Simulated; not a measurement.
## Is this Ca3BrCl3 stable against decomposition?

All numbers below come from DFT PBE, scalar-relativistic, plane waves, PAW. All cells share a 420 eV cutoff and Γ-centred k meshes spaced at most about 0.3 Å⁻¹ (about 0.25 or finer for metals, 2π included). No spin polarisation.

Energies over the elements count from the elements' standard structures at the same level (Cl₂ as a molecule), with no fitted energy shifts. The references include crystalline Br.

All energies are static (0 K, no zero-point motion). A magnetic state wasn't ruled out in cells without spin, among them Ca3BrCl3 Pm-3m. The reference form of Br is held partly by dispersion forces, which this level lacks.

The competitors are the elements and 5 reference phases of this chemical system (from databases or known types: Br2Cl3, BrCl, CaBr2, CaCl, CaCl2), relaxed at the same level; other known phases may be missing.

The candidate was reached from: La3GaBr3 type (Pm-3m).

```cif
data_structure
_symmetry_space_group_name_H-M 'P 1'
_symmetry_Int_Tables_number 1
_cell_length_a 5.7109
_cell_length_b 5.7109
_cell_length_c 5.7109
_cell_angle_alpha 90.000
_cell_angle_beta 90.000
_cell_angle_gamma 90.000
_cell_volume 186.26
loop_
_atom_site_label
_atom_site_type_symbol
_atom_site_fract_x
_atom_site_fract_y
_atom_site_fract_z
_atom_site_occupancy
Ca1 Ca 0.50000 0.50000 0.00000 1
Ca2 Ca 0.00000 0.50000 0.50000 1
Ca3 Ca 0.50000 0.00000 0.50000 1
Br1 Br 0.50000 0.50000 0.50000 1
Cl1 Cl 0.50000 0.00000 0.00000 1
Cl2 Cl 0.00000 0.50000 0.00000 1
Cl3 Cl 0.00000 0.00000 0.50000 1
```

The lowest competing mixture at this composition:

```
phase    space group   source  share of atoms  ΔE_f (eV/atom)
   Ca              -  element          0.1429           0.000
CaBr2  Pnnm (No. 58)      COD          0.2143          -2.049
CaCl2  Pnnm (No. 58)      COD          0.6429          -2.449
```

**Question.** What are the hull's energy here, the candidate's formation energy and its margin?

**Answer.** The hull lies at -2.014 eV/atom, the weighted sum of the last column. The candidate has -1.753 eV/atom, which is 0.26 eV/atom above it. The candidate matches no cell in the subsets of the Crystallography Open Database and the Materials Project at hand. A phase this far over the hull is unlikely to be made.
